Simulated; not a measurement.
Crystals of one structure type (rock salt), relaxed and computed with HSE06 (plane waves, PAW).

| crystal | a (Å) | gap (eV) | spin order and moments (μB) | B₀ by P(V) fit (GPa) |
|---|---|---|---|---|
| MgO | 4.202 | 6.56 | not spin-polarised | 167 |
| CaO | 4.798 | 5.31 | not spin-polarised | 115 |
| FeO | 4.253 | none | ferromagnetic; net 2.00 per atom; largest site about 3.7 | 212 |
| CoO | 4.203 | none | ferromagnetic; net 1.50 per atom; largest site about 2.7 | 214 |
| NiO | 4.175 | 4.51 | antiferromagnetic; net 0.00 per atom; largest site about 1.7 | 211 |
| SrO | (withheld) | (withheld) | not spin-polarised | (withheld) |
| CdO | 4.706 | 0.90 | not spin-polarised | 145 |
| BaO | 5.531 | 3.30 | not spin-polarised | 75.4 |

Question: Some entries are withheld; supply them.

Answer: 
- SrO, a (Å): 5.153
- SrO, gap (eV): 4.79
- SrO, B₀ by P(V) fit (GPa): 92.5

Spin orders computed, not proven ground states: FeO, rock salt ferromagnetic; CoO, rock salt ferromagnetic; NiO, rock salt antiferromagnetic. Real FeO and CoO are antiferromagnetic insulators at low temperature: their missing gaps here, and their a and B₀, belong to the cubic ferromagnetic states that were run, and don't show that HSE06 makes their ground states metallic. All cells were relaxed under the symmetry of their starts (and spin orders); stability against distortions was not tested throughout. Scalar-relativistic: spin–orbit coupling is off unless named, which matters more the heavier the elements.

Potentials: the later of the program's two PAW sets.
